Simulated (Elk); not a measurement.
**Calculation log, La₃Mg (I4/mmm) (ground state)**

Method: LDA, all-electron APW+lo in Elk 11.2.3 with local patches, scalar-relativistic.

The structure is one entry of a database and needn't be the stable phase.

The species files are Elk's own with the sphere radii set to Mg 2.2, La 2.8 bohr, and with local orbitals added for empty shells (La f, Mg d).

Launched as:

```sh
OMP_NUM_THREADS=2 elk
```

Input file:

```
tasks
  0

xctype
  3

rgkmax
  7.5

gmaxvr
  14.0

lmaxapw
  9

lmaxo
  7

lmaxi
  2

nrmtscf
  1.5

lradstp
  4

nempty
  5

epspot
  1e-06

epsengy
  0.0001

maxscl
  150

swidth
  0.01

sppath
  './'

avec
  -4.77422524619 4.77422524619 9.88213657402
  4.77422524619 -4.77422524619 9.88213657402
  4.77422524619 4.77422524619 -9.88213657402

atoms
  2
  'La.in'
  3
  0.500000000000 0.500000000000 0.000000000000   0.000 0.000 0.000
  0.250000000000 0.750000000000 0.500000000000   0.000 0.000 0.000
  0.750000000000 0.250000000000 0.500000000000   0.000 0.000 0.000
  'Mg.in'
  1
  0.000000000000 0.000000000000 0.000000000000   0.000 0.000 0.000

ngridk
  6 6 6
```

Output:

```
| Elk code version 11.2.3 |

All units are atomic (Hartree, Bohr, etc.)

| Ground-state run starting from atomic densities |

Lattice vectors :
  -4.774225246       4.774225246       9.882136574
   4.774225246      -4.774225246       9.882136574
   4.774225246       4.774225246      -9.882136574

Reciprocal lattice vectors :
 -0.1055019206E-16  0.6580319301      0.3179062169
  0.6580319301     -0.1055019206E-16  0.3179062169
  0.6580319301      0.6580319301     -0.3189681541E-17

Unit cell volume      :    900.9831169
Brillouin zone volume :   0.2753106121

Muffin-tin inner radius fraction :   0.1000000000E-01

Nuclei treated as point charges

Species : 1 (La)
 parameters loaded from : La.in
 name : lanthanum
 nuclear charge    :   -57.00000000
 electronic charge :    57.00000000
 atomic mass :    253209.2366
 muffin-tin radius :    2.800000000
 number of radial points in muffin-tin :   1049
 inner part over the whole radius :   0.9859371872E-02
 number on inner part of muffin-tin    :    757
 approximate nuclear radius :   0.9226798129E-04
 number of mesh points to nuclear radius :    397
 atomic positions (lattice), magnetic fields (Cartesian) :
  1 :   0.50000000  0.50000000  0.00000000    0.00000000  0.00000000  0.00000000
  2 :   0.25000000 -0.25000000  0.50000000    0.00000000  0.00000000  0.00000000
  3 :  -0.25000000  0.25000000  0.50000000    0.00000000  0.00000000  0.00000000

Species : 2 (Mg)
 parameters loaded from : Mg.in
 name : magnesium
 nuclear charge    :   -12.00000000
 electronic charge :    12.00000000
 atomic mass :    44305.30466
 muffin-tin radius :    2.200000000
 number of radial points in muffin-tin :    597
 inner part over the whole radius :   0.9104848433E-02
 number on inner part of muffin-tin    :    417
 approximate nuclear radius :   0.5710277704E-04
 number of mesh points to nuclear radius :    193
 atomic positions (lattice), magnetic fields (Cartesian) :
  1 :   0.00000000  0.00000000  0.00000000    0.00000000  0.00000000  0.00000000

Total number of atoms per unit cell :    4
Total muffin-tin volume :    320.4592058
 ratio of muffin-tin to unit cell volume :   0.3556772594

Spin treatment :
 spin-unpolarised

Number of Bravais lattice symmetries :   16
Number of crystal symmetries         :   16
Crystal has inversion symmetry
Real symmetric eigensolver will be used

k-point grid :      6     6     6
k-point offset :    0.000000000       0.000000000       0.000000000
k-point set is reduced with full crystal symmetry group
Total number of k-points :       30

Muffin-tin radius times maximum |G+k| :    7.500000000
 using average radius
Maximum |G+k| for APW functions       :    2.830188679
Maximum (1/2)|G+k|²                   :    4.004983980
Maximum |G| for potential and density :    14.00000000
Constant for pseudocharge density :   10
 order of it for each species :   17  17
 order of it for pair densities of each species (exact exchange by exxq0 0: 18) :   13   6
Radial integration step length :    4

G-vector grid sizes :     54    54    54
Number of G-vectors :    41729

Maximum angular momentum used for
 APW functions            :    9
 outer part of muffin-tin :    7
 inner part of muffin-tin :    2

Total nuclear charge    :   -183.0000000
Total core charge       :    140.0000000
Total valence charge    :    43.00000000
Total excess charge     :    0.000000000
Total electronic charge :    183.0000000

Effective Wigner radius, rₛ :    1.055339802

Number of empty states         :     20
Total number of valence states :     42
Total number of core states    :    140

Third-order local-orbitals added for an l without core states : T
Total number of local-orbitals :    102

Exchange-correlation functional :      3     0     0
 Perdew-Wang/Ceperley-Alder, Phys. Rev. B 45, 13244 (1992)
 gradient requirement :    0
 local density approximation (LDA)

Smearing type :    3
 Fermi-Dirac
Smearing width :   0.1000000000E-01
Effective electronic temperature (K) :    3157.750248

Mixing type :    3
 Broyden mixing, J. Phys. A: Math. Gen. 17, L317 (1984)

Kohn-Sham potential initialised from atomic data

| Self-consistent loop started |

| Loop number : 1 |

Energies :
 Fermi                       :     0.14940885250003
 sum of occupied eigenvalues :     -15846.254169396
 electron kinetic            :      27452.177856438
 core electron kinetic       :      27221.534250464
 Coulomb                     :     -52517.805753907
 Coulomb potential           :     -42467.086762813
 nuclear-nuclear             :     -2166.8221696946
 electron-nuclear            :     -58269.837058495
 Hartree                     :      7918.8534742830
 Madelung                    :     -31284.262372500
 xc potential                :     -831.34526301987
 exchange                    :     -591.27574950092
 correlation                 :     -17.462000590328
 electron entropic           :    -0.55446853531999E-01
 total energy                :     -25674.421094414

Density of states at Fermi energy :    163.1382135
 (states/Hartree/unit cell)

Estimated indirect band gap :   0.1003408990E-02
 from k-point 14 to k-point 22
Estimated direct band gap   :   0.2349327511E-02
 at k-point 22

Charges :
 core                        :    140.0000000
 valence                     :    43.00000000
 interstitial                :    8.351650869
 muffin-tins (core leakage)
  species : 1 (La)
   atom 1                    :    54.68535846     (  0.2290275233E-03)
   atom 2                    :    54.78732066     (  0.2294989930E-03)
   atom 3                    :    54.78732066     (  0.2294989930E-03)
  species : 2 (Mg)
   atom 1                    :    10.38834935     ( -0.3406489064E-06)
 total in muffin-tins        :    174.6483491
 total calculated charge     :    182.9993376
 total charge                :    183.0000000
 error                       :   0.6624436999E-03

[... loops left out ...]

| Loop number : 16 |

Energies :
 Fermi                       :     0.26060610133526
 sum of occupied eigenvalues :     -15826.396490073
 electron kinetic            :      27452.821211526
 core electron kinetic       :      27221.947448388
 Coulomb                     :     -52517.452964366
 Coulomb potential           :     -42471.868054311
 nuclear-nuclear             :     -2166.8221696946
 electron-nuclear            :     -58264.334328917
 Hartree                     :      7913.7035342462
 Madelung                    :     -31281.518937210
 xc potential                :     -807.34964728806
 exchange                    :     -591.20234277764
 correlation                 :     -17.458219797934
 electron entropic           :    -0.53719749808798E-01
 total energy                :     -25673.346035165

Density of states at Fermi energy :    158.9921053
 (states/Hartree/unit cell)

Estimated indirect band gap :   0.5594520250E-03
 from k-point 22 to k-point 27
Estimated direct band gap   :   0.4559784702E-02
 at k-point 20

Charges :
 core                        :    140.0000000
 valence                     :    43.00000000
 interstitial                :    8.485717187
 muffin-tins (core leakage)
  species : 1 (La)
   atom 1                    :    54.66729032     (  0.2266895080E-03)
   atom 2                    :    54.67885981     (  0.2268653324E-03)
   atom 3                    :    54.67885981     (  0.2268653324E-03)
  species : 2 (Mg)
   atom 1                    :    10.48927287     ( -0.3406489091E-06)
 total in muffin-tins        :    174.5142828
 total calculated charge     :    182.9993375
 total charge                :    183.0000000
 error                       :   0.6625006190E-03

| Self-consistent loop stopped |

Warning : core states of species 1 leak from the muffin-tin :   0.2268653324E-03

Wrote STATE.OUT
```

Self-consistency was reached.

Limits of these numbers: coarse k mesh; the program warns of few empty states or of its linearisation energies; settings unsound, results are not properties of the crystal.

Cost: 27 s on 2 threads of Arm Neoverse V2, on a shared host, peak memory 0.16 GiB.
